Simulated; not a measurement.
VPt₃:
```yaml
crystal:
  lattice:
    - [-1.93029, 1.93029, 3.95264]
    - [1.93029, -1.93029, 3.95264]
    - [1.93029, 1.93029, -3.95264]
  atoms:
    - { symbol: Pt, position: [0.75000, 0.25000, 0.50000] }
    - { symbol: Pt, position: [0.25000, 0.75000, 0.50000] }
    - { symbol: Pt, position: [0.50000, 0.50000, 0.00000] }
    - { symbol: V, position: [0.00000, 0.00000, 0.00000] }
```
The run is spin-polarised; directions of the spins, atom by atom: 0 0 0 ↑, where 0 stands for a small moment (about 0.13 to 0.15 μB on Pt, opposite to V).

Relaxed with r²SCAN. Special points in fractions of this cell's reciprocal vectors: Γ (0.000, 0.000, 0.000); X (0.000, 0.000, 0.500); P (0.250, 0.250, 0.250); N (0.000, 0.500, 0.000); M (0.500, 0.500, -0.500); S (0.310, 0.690, -0.310); S0 (-0.310, 0.310, 0.310); R (-0.119, 0.119, 0.500); G (0.500, 0.500, -0.119).

### Question
List the band energies nearest the Fermi level at these points for DFT-r²SCAN with PAW potentials.

### Answer
In eV from the Fermi level; about four levels below and three above (degenerate sets whole), none deeper than 8.9 eV; points with the same levels are listed once.

| k | below | above |
|---|---|---|
| Γ ↑ | -2.20 -1.89 -1.11 -0.41 | 0.72 0.74 1.37 1.37 |
| X ↑ | -1.37 -0.51 -0.35 -0.27 | 0.65 0.78 0.90 |
| P ↑ | -2.33 -2.33 -2.26 -1.83 -0.64 | 0.39 0.60 0.60 |
| N ↑ | -1.08 -0.60 -0.39 -0.31 | 0.09 0.97 1.18 |
| M ↑ | -0.94 -0.94 -0.85 -0.25 | 0.71 0.73 0.74 |
| S ↑ | -0.68 -0.44 -0.31 0.00 | 1.38 1.59 1.76 |
| R ↑ | -1.25 -1.19 -1.13 -0.36 | 0.63 0.88 1.00 |
| Γ ↓ | -2.31 -2.31 -2.24 -1.96 -1.04 | 0.65 1.46 1.86 |
| X ↓ | -1.07 -0.45 -0.24 -0.11 | 1.34 1.69 2.06 |
| P ↓ | -2.25 -2.25 -2.16 -1.02 -0.75 | 1.24 1.24 1.93 1.93 |
| N ↓ | -2.26 -2.14 -0.53 -0.16 | 0.01 0.75 1.74 |
| M ↓ | -0.94 -0.89 -0.89 -0.21 | 0.64 2.09 2.09 |
| S ↓ | -1.97 -1.97 -1.02 -0.60 | 0.07 1.00 1.86 |
| R ↓ | -1.24 -1.00 -0.68 -0.30 | 1.67 1.76 1.98 |

Space group I4/mmm. The workflow started from an entry of the Crystallography Open Database (COD), which files this formula under 2 space groups. Its standing as an ambient phase is unchecked. The r²SCAN relaxation kept the symmetry of its start; its stability against distortions is not shown here. In the final state the V moments are parallel to each other and the small Pt moments opposite to them; only a ferromagnetic order was run, and this is not a proven ground state. Other orbital occupations within this spin state were not tried. Spin–orbit coupling is left out wherever it is not named.

Potentials: the later of the program's two PAW sets.
